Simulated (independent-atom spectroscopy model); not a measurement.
Simulated for a thin foil from relativistic binary-encounter-Bethe cross sections with tabulated yields, Coster-Kronig feeding and branching; no absorption or detector response. Only a fixed set of main lines is modelled (Kα, Kβ; from Sc Lℓ, Lη, Lα, Lβ1-4,6,15, Lγ1-3; from Gd Mα and Mβ, which are rough), and Siegbahn partners within 80 eV are merged at their weighted mean. Lines under 0.5 % are left out. Conditions: 80 keV beam, spectrum up to 20 keV.

Q: Every element of the compound shows at least one peak. Which elements are present, and in what ratio?

| energy (keV) | relative intensity |
| --- | --- |
| 1.293 | 1.2 |
| 1.481 | 28.4 |
| 1.526 | 12.2 |
| 1.598 | 1.6 |
| 2.307 | 100.0 |
| 2.464 | 6.2 |
| 2.905 | 0.98 |
| 3.188 | 2.0 |
| 3.286 | 26.2 |
| 3.437 | 0.67 |
| 3.487 | 10.2 |
| 3.559 | 2.6 |
| 3.604 | 54.3 |
| 3.714 | 2.9 |
| 3.844 | 23.6 |
| 3.915 | 9.0 |
| 3.922 | 1.1 |
| 4.101 | 6.8 |
| 4.160 | 0.50 |
| 4.349 | 3.0 |
| 4.600 | 1.8 |
| 11.908 | 15.2 |
| 13.290 | 2.3 |

In this model the signal per atom, relative to the largest, is 1.00 for the peak at 1.481, 0.879 for the peak at 2.307, 0.922 for the peak at 3.286, 0.954 for the peak at 3.604.

A: InSb₂S₄Br. Assignments: 1.293 Br Lℓ, 1.481 Br Lα1,2, 1.526 Br Lβ1, 1.598 Br Lβ3,4, 2.307 S Kα1,2, 2.464 S Kβ1,3, 2.905 In Lℓ, 3.188 Sb Lℓ, 3.286 In Lα1,2, 3.437 Sb Lη, 3.487 In Lβ1, 3.559 In Lβ3,4, 3.604 Sb Lα1,2, 3.714 In Lβ2,15, 3.844 Sb Lβ1, 3.915 Sb Lβ3,4, 3.922 In Lγ1, 4.101 Sb Lβ2,15, 4.160 In Lγ2,3, 4.349 Sb Lγ1, 4.600 Sb Lγ2,3, 11.908 Br Kα1,2, 13.290 Br Kβ1,3. Intensity over signal per atom gives Br 28.4/1.00 ≈ 28, S 100.0/0.879 ≈ 110, In 26.2/0.922 ≈ 28, Sb 54.3/0.954 ≈ 57, in the ratio 1 : 4 : 1 : 2.
